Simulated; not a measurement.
# RuS2 — ³³S NMR of the central transition

Cell: a structure deposited in the COD whose atoms were relaxed with PBE, the cell held.

Space group Pa-3 (No. 205); a = 5.6106 Å.

```csv
site,Wyckoff,site symmetry,x,y,z
Ru,4a,.-3.,0.0000,0.0000,0.0000
S,8c,.3.,0.3868,0.3868,0.3868
```

One atom of each set is listed.

Method: Kohn–Sham DFT, PBE, plane waves and PAW, scalar-relativistic, collinear spin, 420 eV cutoff, Γ-centred 5×5×5 k-points, Fermi–Dirac smearing 0.02 eV. Start moments as typed (μB): 2 on each Ru, none on the rest.

³³S has I = 3/2 and Q = -69.40 mb (Pyykkö 2018); at 35.2 T its Larmor frequency is ν₀ = 115.2 MHz. Only the quadrupole interaction is simulated: positions count from each site's isotropic chemical shift, and shift anisotropy, dipolar and J coupling are left out.

Task: Simulate the second-order pattern (static powder, Gaussian broadening 20 kHz) of site S (1 S at 2.20 Å, 3 Ru at 2.35 Å).

Result: The calculation gives C_Q = -24.2 MHz and η = 0.00, so ν_Q = 12.1 MHz and the centre of gravity lies at -1106 ppm (-127 kHz).

(offset (kHz), height): (-461.5, 0), (-429.4, 88), (-397.4, 100), (-365.3, 63), (-333.3, 51), (-301.2, 45), (-269.2, 41), (-237.1, 38), (-205.0, 36), (-173.0, 35), (-140.9, 34), (-108.9, 33), (-76.8, 33), (-44.8, 33), (-12.7, 32), (19.3, 26), (51.4, 27), (83.5, 29), (115.5, 32), (147.6, 36), (179.6, 45), (211.7, 71), (243.7, 62), (275.8, 0)

An axis of threefold or higher order runs through S, so V_zz lies along it and η is zero. The structure holds S–S bonds (2.20 Å).

Without spin–orbit coupling (the program notes it for Ru) the gradients can shift by some per cent, and by up to a factor of two, as the program warns. The start moments die out, and the run ends without spin.

Cost: the run behind this (12 atoms in its input) took 2.2 min (wall time) on one thread of Arm Neoverse N1, with a peak memory of 0.6 GiB. Command: `dft run input.yaml --threads 1 --pin off --max-ram 3072MiB --backend cpu --events-out ev --progress --plain --runs-dir out`. The host was shared, so the time is rough. The program was a development build.
